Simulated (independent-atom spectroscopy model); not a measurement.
**X-ray fluorescence of ScSi₂Cu₂**

Material: ScSi₂Cu₂, density 5.23 g/cm³ (from a DFT-relaxed cell). Calculated with the Sherman equation for a thick sample under monochromatic light: primary fluorescence only, ideal detector. Only a fixed set of main lines is modelled (Kα, Kβ; from Sc Lℓ, Lη, Lα, Lβ1-4,6,15, Lγ1-3; from Gd Mα and Mβ, which are rough), and Siegbahn partners within 80 eV are merged at their weighted mean. Lines under 1 keV or 0.3 % are left out.

Conditions: 17.479 keV photons, incidence 45°, take-off 45° from the surface.

```tsv
energy (keV)	assignment	relative intensity	depth (μm)
4.089	Sc Kα1,2	2.2	3.9
4.460	Sc Kβ1,3	0.34	4.8
8.041	Cu Kα1,2	100.0	12
8.905	Cu Kβ1,3	16.2	14
```

The depth is the 1/e sampling depth of each line in this geometry.

Q: How do the shares of the listed intensity compare with the atomic fractions?

A: Cu: 97.9 % of the intensity, 40.0 % of the atoms; Sc: 2.1 % of the intensity, 20.0 % of the atoms. Excitation, fluorescence yield and absorption in the matrix differ from line to line. No peak is listed for Si (not excited, outside the range or under the cut).
